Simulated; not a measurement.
A starting guess for Sm:

```xyz
1
Lattice="0.0000 2.5510 2.5510 2.5510 0.0000 2.5510 2.5510 2.5510 0.0000" Properties=species:S:1:pos:R:3 pbc="T T T"
Sm     0.0000     0.0000     0.0000
```
Starting moments (μB, in the order of the atoms Sm): 5.0.

Question: What pressure does plane-wave PAW r²SCAN find here?

Answer: 3.8 GPa.

Question: Cell and atoms are relaxed under the start's symmetry. What changes?

Answer: The volume grows by 22.5 % and the energy changes by -79 meV/atom; space group Fm-3m. Structure at the end of this first relaxation, on a coarse k-mesh:
```xyz
1
Lattice="0.0000 2.7295 2.7295 2.7295 0.0000 2.7295 2.7295 2.7295 0.0000" Properties=species:S:1:pos:R:3 pbc="T T T"
Sm     0.0000     0.0000     0.0000
```

The cell was built by putting Sm on the sites of the fcc structure type. Samarium takes this structure under high pressure; it is not the phase usual at ambient conditions (space group No. 166). Symmetry was held in the r²SCAN relaxation; whether a distortion lowers the energy is not shown. The runs shown start from the moments given; the last run of the workflow is ferromagnetic, the only order run, not a proven ground state. The cell computed holds one magnetic atom, so no antiferromagnetic order was within reach. The 4f shell is in the valence, and the state reached may lie above the lowest one. The relaxed cell carries 7.5 μB, far above the spin moment of 5 μB of the 4f⁵ shell in real, trivalent samarium metal, so the large volume belongs to this computed state and should not be read as that of the real metal. No Hubbard U is applied. Scalar-relativistic: spin–orbit coupling is off unless named, which matters more the heavier the elements.

Potentials: the later of the program's two PAW sets.
